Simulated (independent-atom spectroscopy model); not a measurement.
**X-ray reflectivity of Fe / CoSi₂ / Al₂O₃**

Simulated: specular X-ray reflectivity by Parratt recursion with Névot-Croce roughness and Henke factors; no beam divergence or background; θ is the grazing angle of incidence, not 2θ. Photon energy 6930.3 eV; layers from the top.

```csv
layer,density (g/cm³),thickness (nm),roughness of its top (nm)
Fe,7.05,31.7,0.14
CoSi₂,4.83,4.28,0.22
Al₂O₃,3.95,substrate,0.65
```

```
θ (°)  log₁₀ R
 0.08     0.00
 0.11    -0.01
 0.14    -0.01
 0.17    -0.01
  0.2    -0.01
 0.23    -0.01
 0.26    -0.02
 0.29    -0.02
 0.32    -0.03
 0.35    -0.03
 0.38    -0.06
 0.41    -0.23
 0.44    -0.88
 0.47    -0.80
  0.5    -1.35
 0.53    -1.40
 0.56    -1.34
 0.59    -1.58
 0.62    -1.88
 0.65    -1.88
 0.68    -1.84
 0.71    -1.95
 0.74    -2.17
 0.77    -2.33
  0.8    -2.28
 0.83    -2.24
 0.86    -2.33
 0.89    -2.58
 0.92    -2.73
 0.95    -2.59
 0.98    -2.51
 1.01    -2.64
 1.04    -2.95
 1.07    -3.04
  1.1    -2.82
 1.13    -2.75
 1.16    -2.92
 1.19    -3.26
 1.22    -3.27
 1.25    -3.03
 1.28    -2.99
 1.31    -3.16
 1.34    -3.48
 1.37    -3.47
  1.4    -3.25
 1.43    -3.21
 1.46    -3.37
 1.49    -3.64
 1.52    -3.66
 1.55    -3.48
 1.58    -3.42
 1.61    -3.54
 1.64    -3.76
 1.67    -3.84
  1.7    -3.71
 1.73    -3.63
 1.76    -3.68
 1.79    -3.85
 1.82    -3.99
 1.85    -3.93
```

The reflectivity stays below one half from 0.44° on. Away from its ends the grid shows 11 minima deeper than 0.02 in log₁₀ R, and log₁₀ R is -3.9 at 1.85°.
